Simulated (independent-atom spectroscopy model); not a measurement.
Calculated: angle-resolved photoelectron peak ratio of a uniform film on a substrate, with effective attenuation lengths from TPP-2M inelastic mean free paths (nominal band gaps) corrected for elastic scattering by the single-scattering albedo, Dirac-Hartree-Slater cross sections, magic-angle geometry in the dipole approximation. Angles are from the surface normal. Film GaP (3.73 g/cm³) on SiC (3.21 g/cm³), photon energy 1486.7 eV, peaks Ga 2p3/2 (film) and C 1s (substrate).

Attenuation lengths: 0.890 nm for the film peak in the film, 2.32 nm for the substrate peak in the film and 2.32 nm in the substrate.

**Question.** The model is R = R∞·[1 − exp(−d/(L_f cos θ))]/exp(−d/(L_s cos θ)), with L_f and L_s the lengths of the film and substrate peaks in the film, and R∞ = 3.815 the ratio of the two bulk signals. How thick is the film?

| emission angle (°) | film/substrate ratio |
| --- | --- |
| 0 | 3.12 |
| 10 | 3.16 |
| 20 | 3.31 |
| 30 | 3.58 |
| 40 | 4.03 |
| 45 | 4.36 |
| 50 | 4.79 |
| 55 | 5.37 |

**Answer.** d = 0.78 nm. At normal emission 1 − exp(−d/L_f) = 0.584 and exp(−d/L_s) = 0.715, which gives R ≈ 3.12.
